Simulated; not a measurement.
An input:

Input:
```yaml
crystal:
  lattice:
    - [3.3201362167, 0.0, 0.0]
    - [-1.6600681084, 2.8753223077, 0.0]
    - [0.0, 0.0, 13.1168398286]
  atoms:
    - { symbol: Sn, position: [0.3333333333, 0.6666666667, 0.75] }
    - { symbol: Sn, position: [0.6666666667, 0.3333333333, 0.25] }
    - { symbol: Ta, position: [0.3333333333, 0.6666666667, 0.07848967] }
    - { symbol: Ta, position: [0.6666666667, 0.3333333333, 0.57848967] }
    - { symbol: Ta, position: [0.6666666667, 0.3333333333, 0.92151033] }
    - { symbol: Ta, position: [0.3333333333, 0.6666666667, 0.42151033] }
    - { symbol: N, position: [0.0, 0.0, 0.0] }
    - { symbol: N, position: [0.0, 0.0, 0.5] }
kpoints:
  mp_grid: { grid: [14, 14, 3] }
hamiltonian:
  xc: r2scan
  pseudopotentials: { paw: { folder: ./paw }, kind: paw }
scf:
  occupations: { method: gaussian, width: 0.05 }
relax:
  f_tol: 0.002
  max_steps: 60
  cell: { stress_tol: 0.015 }
output: { eigenvalues: true }
```

Task: How many symmetry operations and irreducible k-points will the run report?

Result: 24 operations, 48 of 588 k-points.

Task: With a cutoff of 500 eV, how many plane waves at Γ?

Result: 3143.

It took about 6 core-minutes (a rough figure) on shared server cores.

Space group P6_3/mmc. The start of the workflow was typed in or built on a structure type; neither database checked (COD, Materials Project) lists it. Whether it is the stable phase at ambient conditions was not checked. The r²SCAN relaxation kept the symmetry of its start; its stability against distortions is not shown here. The run is not spin-polarised. Spin–orbit coupling is left out wherever it is not named.

Potentials: the earlier of the program's two PAW sets. The files were generated under PBE; for other functionals the program regenerates the frozen cores, and for LDA and PBEsol the local potential too.

The program is a plane-wave DFT code.
